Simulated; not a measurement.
Given:

Starting cell, hypothetical Bi$_{2}$Te$_{3}$ (space group P-3m1):

```xyz
10
Lattice="8.7038 0.0000 0.0000 -2.1760 3.7689 0.0000 0.0000 0.0000 10.5699" Properties=species:S:1:pos:R:3 pbc="T T T"
Bi     0.0000     2.5126     2.0270
Bi     4.3519     2.5126     2.0270
Bi     2.1760     1.2563     8.5429
Bi     6.5279     1.2563     8.5429
Te     0.0000     0.0000     0.0000
Te     2.1760     3.7689     0.0000
Te     0.0000     2.5126     6.8138
Te     4.3519     2.5126     6.8138
Te     2.1760     1.2563     3.7561
Te     6.5279     1.2563     3.7561
```

The atoms are displaced by Q × the pattern below (from a DFPT mode at M = (0.5, 0.0, 0.0), largest move 1; Q in Å), at fixed cell. (q is in reciprocal vectors of the primitive cell; the cell shown is doubled to hold the pattern.)

| atom | x | y | z |
|---|---|---|---|
| Bi1 | -0.500 | 0.866 | 0.000 |
| Bi2 | 0.500 | -0.866 | 0.000 |
| Bi3 | -0.500 | 0.866 | 0.000 |
| Bi4 | 0.500 | -0.866 | 0.000 |
| Te7 | -0.469 | 0.813 | 0.000 |
| Te8 | 0.469 | -0.813 | 0.000 |
| Te9 | -0.469 | 0.813 | 0.000 |
| Te10 | 0.469 | -0.813 | 0.000 |

Atoms not listed stay in place.

All values below come from PBEsol (plane waves to 420 eV, PAW, scalar-relativistic). k mesh 9×9×3 (Γ-centred), Fermi-Dirac smearing 0.05 eV. E stands for the smeared free energy. Bi2Te3 was placed on the given prototype; in this space group it isn't among the measured cells at hand, so it is a hypothetical phase, unless it forms under other conditions; the measured ambient cells at hand have space group No. 166. Bi2Te3 was relaxed with its symmetry unable to fall. Spin-orbit coupling is left out, though Bi and Te are heavy. ΔE is measured from the undisplaced structure.

The scan covers Q from -0.100 to 0.100 Å in 13 points.

Task: Which space group does the distorted structure have?

Result: P2_1/c (No. 14), lowered from P-3m1.

Task: Is this a single well or a double well?

Result: A single well with its minimum at or next to zero displacement.

Task: What is the energy change at Q = 0.100 Å?

Result: 55.8 meV/cell.

Task: What harmonic wavenumber does the curvature at Q = 0 give?

Result: 49 cm⁻¹.

(For displaced atoms, the force is minus the slope of the energy, and its curvature is a force constant, which sets phonon frequencies.)
